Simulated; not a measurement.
With DFT-PBE with PAW potentials, GeS₂ in the tetragonal phase (I-42d; Ge on 4a, S on 8d) relaxes to a = 5.806 Å, c = 9.092 Å. Ge has 4 nearest neighbours from 2.25 Å (tetrahedral); S has 2 nearest neighbours from 2.25 Å (bent). Against the elements it lies at -0.32 eV/atom, with no fitted shifts.

The Kohn–Sham gap is 2.53 eV (direct). The valence maximum lies at Γ and the conduction minimum at Γ. The electron mass is 0.45, 0.45, 0.59 mₑ (principal values). The hole mass is 0.38, 1.1, 1.1 mₑ (principal values).

An equation-of-state fit gives a bulk modulus of 17.5 GPa.

The first step of the workflow began from a Materials Project structure, measured or hypothetical; the Crystallography Open Database files this formula in space group No. 122, but the cells were not matched. Its standing as an ambient phase is unchecked. Symmetry was held in the PBE relaxation; its stability against distortions is not shown here. The references are the lowest solids computed at this level, not always the standard phases. Scalar-relativistic: spin–orbit coupling is off unless named, which matters more the heavier the elements.

Potentials: the later of the program's two PAW sets.
